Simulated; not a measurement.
In DFT-PBEsol with PAW potentials, InSb in the orthorhombic phase (Cmcm; In on 4c, Sb on 4c) relaxes to a = 5.989 Å, b = 6.484 Å, c = 5.520 Å. Against the elements it lies at -0.8 kJ/mol of atoms, with no fitted shifts.

Electronic character: metallic (no gap).

An equation-of-state fit gives a bulk modulus of 49.7 GPa. The elastic constants imply a Debye temperature near 197 K.

The first step of the workflow began from a Materials Project structure, measured or hypothetical; the Crystallography Open Database copy checked does not list it. It is not the phase usual at ambient conditions (space group No. 216). Symmetry was held in the PBEsol relaxation; its stability against distortions is not shown here. As this level gives no gap, shear constants depend on the k-mesh and smearing (Fermi–Dirac, 0.1 eV here). The references are the lowest solids computed at this level, not always the standard phases. Scalar-relativistic: spin–orbit coupling is off unless named, which matters more the heavier the elements.

Potentials: the later of the program's two PAW sets.
